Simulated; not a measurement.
TaTe (CsCl type, Pm-3m), DFT-PBE with PAW potentials, all energies at zero smearing, with the estimated change up to a 700 eV cutoff added, with one set of potentials and settings (totals compare only within such a set). Cell of 2 atoms (1 Ta, 1 Te): -16911.801 eV.

```json
[
 {"element": "Ta", "reference phase": "Im-3m, 1 atoms in the cell", "E (eV/atom)": "-9932.2522"},
 {"element": "Te", "reference phase": "P3_221, 3 atoms in the cell", "E (eV/atom)": "-6979.9590"}
]
```

Formation energy per atom, worked out: (-16911.801 − 1×(-9932.2522) − 1×(-6979.9590))/2 = 0.205 eV/atom (20 kJ per mol of atoms), at 0 K, without zero-point energy or fitted corrections.

The start of the workflow was typed in or built on a structure type; neither database checked (COD, Materials Project) lists it. Its standing as an ambient phase is unchecked. The PBE relaxation kept the symmetry of its start; its stability against distortions is not shown here. The run is not spin-polarised. Its formation energy is positive at this level, so the cell may be metastable or incomplete. The references are the lowest solids computed at this level, not always the standard phases. Scalar-relativistic: spin–orbit coupling is off unless named, which matters more the heavier the elements.

Potentials: the later of the program's two PAW sets.
